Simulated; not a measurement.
## Is this Ge5F stable against decomposition?

The calculation used an electronic-structure code, DFT PBE, scalar-relativistic, plane waves, PAW. Settings: cutoff 420 eV, Γ-centred meshes spaced at most about 0.3 Å⁻¹, and about 0.25 Å⁻¹ or finer for metals (2π included), Gaussian smearing. No spin polarisation.

Energies over the elements count from the elements' standard structures at the same level (F₂ as a molecule), with no fitted energy shifts.

Temperature and zero-point effects are left out. Weakly bound directions are ill-defined at this level, which has no dispersion term (Ge5F P4/mmm, GeF2 P2_12_12_1).

The competitors are the elements and 5 reference phases of this chemical system (from databases or known types: Ge3F8, Ge5F12, Ge7F16, GeF2, GeF4), relaxed at the same level; other known phases may be missing.

The candidate was reached from: random cell.

```xyz
6
Lattice="5.9618 0.0000 0.0000 0.0000 5.9618 0.0000 0.0000 0.0000 4.1235" Properties=species:S:1:pos:R:3 pbc="T T T"
Ge    1.7373    0.0000    2.0617
Ge    4.2245    0.0000    2.0617
Ge    0.0000    4.2245    2.0617
Ge    0.0000    1.7373    2.0617
Ge    2.9809    2.9809    0.0000
F     2.9809    2.9809    2.0617
```

**Question.** Into what would it decompose?

**Answer.** Its formation energy is 0.139 eV/atom. The lowest competing mixture at this composition is this:

```
phase          space group   source  share of atoms  ΔE_f (eV/atom)
   Ge                    -  element          0.7500         -0.0032
 GeF2  P2_12_12_1 (No. 19)      COD          0.2500          -2.095
```

The lowest database cell of Ge (-0.0032) lies slightly below the reference, hence the non-zero entry.

The mixture lies at -0.526 eV/atom, and the candidate lies 0.67 eV/atom above it (0.66 eV/atom from unrounded values). The candidate matches no cell in the subsets of the Crystallography Open Database and the Materials Project at hand. A phase this far over the hull is unlikely to be made. It holds Ge–Ge nets (shortest 2.46 Å).
